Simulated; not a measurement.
# YbW₂: settings compared

The input file (plane waves):

```yaml
crystal:
  lattice:
    - [0.0, 3.94110481, 3.94110481]
    - [3.94110481, 0.0, 3.94110481]
    - [3.94110481, 3.94110481, 0.0]
  atoms:
    - { symbol: W, position: [0.625, 0.625, 0.625] }
    - { symbol: W, position: [0.125, 0.625, 0.625] }
    - { symbol: W, position: [0.625, 0.625, 0.125] }
    - { symbol: W, position: [0.625, 0.125, 0.625] }
    - { symbol: Yb, position: [0.0, 0.0, 0.0] }
    - { symbol: Yb, position: [0.25, 0.25, 0.25] }
  symmetry: { tolerance: 0.0003 }
kpoints:
  mp_grid: { grid: [4, 4, 4], shift: [0, 0, 0] }
magnetization:
  spin_polarized: false
scf:
  occupations: { method: fermi_dirac }
hamiltonian:
  pseudopotentials: { kind: paw }
  xc: r2scan
basis:
  ecutwfc: 500
output:
  forces: true
  stress: true
  eigenvalues: true
relax:
  max_steps: 40
  cell: {}
```

The command:

```bash
dft run input.yaml --threads 1 --pin off --max-ram 2560MiB --backend cpu --events-out ev --progress --plain --runs-dir out
```

Origin of the cell: a known structure type with other elements, at an estimated volume, so it need not be a known compound.

The smearing width isn't typed, so it takes its default of 0.1 eV.

Output of this run (shortened):

```
Pseudopotentials: kind: paw
Pseudopotential: W, paw, valence charge 14, recommended cutoff 500 eV (meta_gga), W.paw
Pseudopotential: Yb, paw, valence charge 24, recommended cutoff 500 eV (meta_gga), Yb.paw
Functional definition: r2SCAN
  exchange = r2scan_x(k0 = k0, k1 = k1, a1 = a1)
  correlation = r2scan_c
Crystal: 6 atoms, lattice volume = 122.429 Å³
Basis set: ecut = 500 eV, 3119 PW (Γ), exchange–correlation on 180×180×180 points (64 copies of the dense FFT grid, shifted against one another)
Bands: 63, of which v1, the nominal top of the filled ones, is band 52 counted from 1 (51 counted from 0)
Symmetry: 48 space group operations
Space group: Fd-3m (ITA 227), of the structure as read, at distance tolerance 1.5e-3 Å
[… 7 lines left out …]
Initial density: superposition of atomic densities (neutral atoms: chi_scale 0, normalization atom), corrected by the library's trained network
Functional: x = r2scan, c = r2scan; τ floored in thin density (d = 2e-4 eV/Å³)
SCF iter   1: F=—  HF=-69198.612705 eV  Δρ=3.56e-2  dr2=1.44e0  dr2_τ=1.49e-1
SCF iter   2: F=—  HF=-69207.790287 eV  Δρ=5.03e-1  dr2=3.31e2  dr2_τ=1.21e0  defer=10  recentre
SCF iter   3: F=—  HF=-69198.663944 eV  Δρ=2.22e-2  dr2=5.23e-1  dr2_τ=1.49e-2
SCF iter   4: F=—  HF=-69198.619984 eV  Δρ=1.09e-2  dr2=1.68e-1  dr2_τ=2.44e-3
SCF iter   5: F=—  HF=-69198.618604 eV  Δρ=3.27e-3  dr2=1.76e-2  dr2_τ=6.94e-4
[… 3 lines left out …]
SCF iter   9: F=—  HF=-69198.617283 eV  Δρ=1.45e-3  dr2=2.53e-3  dr2_τ=5.61e-6
SCF iter  10: F=—  HF=-69198.617200 eV  Δρ=2.66e-4  dr2=9.60e-5  dr2_τ=1.11e-7
SCF iter  11: F=—  HF=-69198.617344 eV  Δρ=9.07e-5  dr2=1.14e-5  dr2_τ=7.54e-9
SCF iter  12: F=—  HF=-69198.617344 eV  Δρ=1.58e-5  dr2=3.58e-7  dr2_τ=1.77e-9
SCF iter  13: F=-69198.617343 eV  HF=-69198.617344 eV  Δρ=8.02e-6  dr2=8.47e-8  dr2_τ=5.73e-10
relax step   1: F+E_penalty+E_count = -69198.617343 eV  Δ(F+E_penalty+E_count) = +0.000e0 eV  max|allowed force component| = 2.313e-18 eV/Å  Δτ_max = 0.0000 Å  P = -7.004 GPa  Ω = 122.429 Å³ […]
relax step   2: F+E_penalty+E_count = -69198.168701 eV  Δ(F+E_penalty+E_count) = +4.486e-1 eV  max|allowed force component| = 4.530e-18 eV/Å  Δτ_max = 0.0000 Å  P = +18.970 GPa  Ω = 106.146 Å³ […]
relax step   3: F+E_penalty+E_count = -69198.744487 eV  Δ(F+E_penalty+E_count) = -1.271e-1 eV  max|allowed force component| = 5.831e-18 eV/Å  Δτ_max = 0.0000 Å  P = -1.056 GPa  Ω = 117.567 Å³ […]
relax step   4: F+E_penalty+E_count = -69198.747285 eV  Δ(F+E_penalty+E_count) = -2.798e-3 eV  max|allowed force component| = 6.602e-18 eV/Å  Δτ_max = 0.0000 Å  P = -0.031 GPa  Ω = 116.822 Å³ […]
relax step   5: F+E_penalty+E_count = -69198.745332 eV  Δ(F+E_penalty+E_count) = +1.952e-3 eV  max|allowed force component| = 5.734e-18 eV/Å  Δτ_max = 0.0000 Å  P = -0.038 GPa  Ω = 116.822 Å³  stress off target by 3.77e-2 GPa […]
SCF 5 converged in 8 iterations: F = -69198.745332 eV  dr2 = 1.92e-11
basis re-selected at this cell: Δ(F+E_penalty+E_count) = +1.952e-3 eV, ΔP = -0.007 GPa vs the last step (what re-selecting the basis moved, of the pressure what is left beyond the Pulay corre […]
SCF converged after 8 iterations
Free energy (F): -69198.745332 eV
Harris-Foulkes:  -69198.745332 eV  (|F-HF|=1.46e-11)
Internal energy: -69198.307121 eV  (E = F + TS)
E sigma→0 (E₀):  -69198.526227 eV
Entropy (-TS):   -0.438211 eV (-73.035 meV/atom)
Fermi energy:    18.124814 eV
--- Per-component energies (eV) ---
  E_band       = -223.058452
  E_kinetic    = 2530.779258
  E_local      = -13591.827237  (includes V_loc(G=0)·N_el)
  E_nonlocal   = 1054.220672
  E_hartree    = 5730.416472
  E_xc         = -1323.949553
  E_vxc        = -1507.922029  (∫ρ·V_xc dr)
  E_paw        = -49074.143611  (= ΣΔE_a)
  E_vpaw       = -252.348533  (= ΣTr[D̂ρ^β])
  E_aug_tail   = -0.000206  (compensation charges beyond the density's cutoff)
  E_vtau       = 83.207159  (kinetic-family band-sum trace: ∫τ·v_τ [+ j·A + Jᵃ·Aᵃ] dr)
  E_ewald      = -14523.149535
  E_core_change = -0.653383  (= ΣΔE_core)
  E_smearing   = -0.438211  (= −TS)
  Σ components = -69198.745332   (vs F -69198.745332, Δ=0.00e0)
--- Forces (eV/Å), atoms counted from 1 ---
  atom   1  W      0.000000    -0.000000     0.000000
  atom   2  W      0.000000    -0.000000     0.000000
  atom   3  W      0.000000    -0.000000    -0.000000
  atom   4  W      0.000000    -0.000000     0.000000
  atom   5  Yb     0.000000    -0.000000     0.000000
  atom   6  Yb    -0.000000     0.000000    -0.000000
  max |Σ_I F_I| component: 4.05e-18 eV/Å
--- Stress (GPa, compression-positive) ---
       -0.037656       0.000000       0.000000
        0.000000      -0.037656       0.000000
        0.000000       0.000000      -0.037656
  P = ⅓ Tr σ = -0.0377 GPa (-0.377 kbar)
--- Relaxed structure (4 steps of the walk, 3 accepted, 1 SCFs on fresh bases) ---
  F+E_penalty+E_count = -69198.745332 eV   max|allowed force component| = 5.734e-18 eV/Å   (the final SCF, on the basis selected at the relaxed cell)
  cell:  # Å, volume = 116.8222 Å³
    - [0.0, 3.880001, 3.880001]
    - [3.880001, 0.0, 3.880001]
    - [3.880001, 3.880001, 0.0]
  atoms:
    - { symbol: W, position: [0.625, 0.625, 0.625] }
    - { symbol: W, position: [0.125, 0.625, 0.625] }
    - { symbol: W, position: [0.625, 0.625, 0.125] }
    - { symbol: W, position: [0.625, 0.125, 0.625] }
    - { symbol: Yb, position: [0.0, 0.0, 0.0] }
    - { symbol: Yb, position: [0.25, 0.25, 0.25] }
```

The same input was run again with these changes:

1. `scf.occupations.method` fermi_dirac → tetrahedron_uncorrected; `kpoints.mp_grid.shift` [0, 0, 0] → [0.5, 0.5, 0.5]
2. `hamiltonian.pseudopotentials` { kind: paw } → { kind: nc }
3. `scf.eigensolver.kind` default → davidson
4. `basis.ecutwfc` 500 → "800 eV"; `scf.mixing.preconditioner` default → none

| run | end | SCF iterations | volume (Å³/atom) | max force component (eV/Å) | moment (μB) | ΔE(σ→0) (meV/atom) |
| --- | --- | --- | --- | --- | --- | --- |
| base | converged | 62 | 19.47 | 0.000 | – | 0 |
| 1 | converged | 79 | 19.52 | 0.002 | – | 45.59 |
| 2 | input refused | 0 | – | – | – | – |
| 3 | converged | 73 | 19.47 | 0.000 | – | 0.00 |
| 4 | converged | 65 | 19.47 | 0.000 | – | -3.11 |

Energies are compared only where functional, datasets, charge and starting cell are the same.

Caveats of the base run: f shells without a U or exact exchange are poorly placed; no spin polarisation, so a magnetic state may lie lower; no spin-orbit coupling, though heavy elements are present; the k mesh is coarse if the cell is a metal; the relaxation held the start's symmetry, so the end may be a saddle point.

Run 1: forces and stress under tetrahedra may miss the slope of the energy; the k mesh keeps only part of the crystal's symmetry.

The base run took 55 s of wall time on 1 CPU thread(s) of a shared host, from the program's own first density.
